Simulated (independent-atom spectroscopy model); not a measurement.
**Electron backscattering and penetration of SrVClO₃**

Material: SrVClO₃, density 3.808 g/cm³ (from a DFT-relaxed cell). Monte Carlo simulation with 6000 electron tracks, free-atom Dirac elastic cross sections and the Joy-Luo stopping power; no straggling, secondaries or channelling.

Input settings:

```yaml
task: "sem"
elements: ["Sr", "V", "Cl", "O"]
counts: [1, 1, 1, 3]
density: 3.808   # g/cm^3
beam_energy: [3, 15, 20]   # keV
tilt: 60   # deg
```

Beam tilt 60° from the normal.

| beam (keV) | backscatter coefficient | mean exit energy / beam energy | depth holding 99 % of tracks (nm) | median deposition depth (nm) | radius holding 90 % of exits (nm) |
| --- | --- | --- | --- | --- | --- |
| 3 | 0.44 | 0.72 | 97 | 24 | 65 |
| 15 | 0.46 | 0.76 | 1300 | 350 | 870 |
| 20 | 0.45 | 0.76 | 2200 | 580 | 1400 |

Run: 1.1 s of CPU time on 1 thread of Intel(R) Xeon(R) Processor @ 2.60GHz (shared host), peak memory 0.87 GiB.
